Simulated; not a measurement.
An input:

Input:
```yaml
crystal:
  lattice:
    - [3.2999592591, 0.0, 0.0]
    - [-1.6499796296, 2.8578485498, 0.0]
    - [0.0, 0.0, 5.2540349472]
  atoms:
    - { symbol: Be, position: [0.0, 0.0, 0.0] }
    - { symbol: Be, position: [0.0, 0.0, 0.5] }
    - { symbol: S, position: [0.3333333333, 0.6666666667, 0.25] }
    - { symbol: S, position: [0.6666666667, 0.3333333333, 0.75] }
kpoints:
  mp_grid: { grid: [10, 10, 5] }
hamiltonian:
  xc: r2scan
  pseudopotentials: { paw: { folder: ./paw }, kind: paw }
scf:
  occupations: { method: gaussian, width: 0.01 }
relax:
  f_tol: 0.002
  max_steps: 60
  cell: { stress_tol: 0.015 }
output: { eigenvalues: true }
```

**Question.** How many symmetry operations and irreducible k-points will the run report?

**Answer.** 24 operations, 42 of 500 k-points.

**Question.** With a cutoff of 500 eV, how many plane waves at Γ?

**Answer.** 1243.

It took around 14 core-seconds (rough) on shared server cores.

Space group P6_3/mmc (NiAs type). The start of the workflow was typed in or built on a structure type; neither database checked (COD, Materials Project) lists it. COD files the formula under space group No. 216, so this cell is another polymorph or a model. Whether it is the stable phase at ambient conditions was not checked. The r²SCAN relaxation kept the symmetry of its start; its stability against distortions is not shown here.

Potentials: the earlier of the program's two PAW sets. The files were generated under PBE; for other functionals the program regenerates the frozen cores, and for LDA and PBEsol the local potential too.

The program is a plane-wave DFT code.
